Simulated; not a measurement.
A starting guess for KSn₄Se₈:

```
CELL_PARAMETERS angstrom
      7.70000     0.00000     0.00000
     -3.85000     6.66840     0.00000
      0.00000     0.00000     7.73669
ATOMIC_POSITIONS crystal
  Se 0.33333 0.16667 0.81351
  Se 0.33333 0.66667 0.81351
  Se 0.83333 0.16667 0.81351
  Se 0.83333 0.66667 0.81351
  Sn 0.00000 0.00000 0.00000
  Sn 0.00000 0.50000 0.00000
  Sn 0.50000 0.00000 0.00000
  Sn 0.50000 0.50000 0.00000
  Se 0.16667 0.33333 0.18649
  Se 0.16667 0.83333 0.18649
  Se 0.66667 0.33333 0.18649
  Se 0.66667 0.83333 0.18649
  K  0.00000 0.00000 0.50000
```

Q: What pressure and largest force component does PBE+D3(BJ) in a plane-wave PAW code find here?

A: 5.4 GPa and 1.62 eV/Å.

Q: Cell and atoms are relaxed under the start's symmetry. What changes?

A: The volume grows by 3.8 % and the energy changes by -78 meV/atom; space group P-3m1. Structure at the end of this first relaxation, on a coarse k-mesh:
```
CELL_PARAMETERS angstrom
      7.72708     0.00000     0.00000
     -3.86354     6.69185     0.00000
      0.00000     0.00000     7.97395
ATOMIC_POSITIONS crystal
  Se 0.33689 0.16845 0.79879
  Se 0.33333 0.66667 0.80023
  Se 0.83155 0.16845 0.79879
  Se 0.83155 0.66311 0.79879
  Sn 0.00000 0.00000 0.00000
  Sn 0.00000 0.50000 0.00000
  Sn 0.50000 0.00000 0.00000
  Sn 0.50000 0.50000 0.00000
  Se 0.16845 0.33689 0.20121
  Se 0.16845 0.83155 0.20121
  Se 0.66667 0.33333 0.19977
  Se 0.66311 0.83155 0.20121
  K  0.00000 0.00000 0.50000
```

The cell is a constructed one: 1T-SnSe₂ intercalated with K, one K for four SnSe₂ units; neither database checked (COD, Materials Project) lists it. Whether it is the stable phase at ambient conditions was not checked. The PBE+D3(BJ) relaxation kept the symmetry of its start; whether a distortion lowers the energy is not shown. Spin–orbit coupling is left out wherever it is not named.

Potentials: the later of the program's two PAW sets.
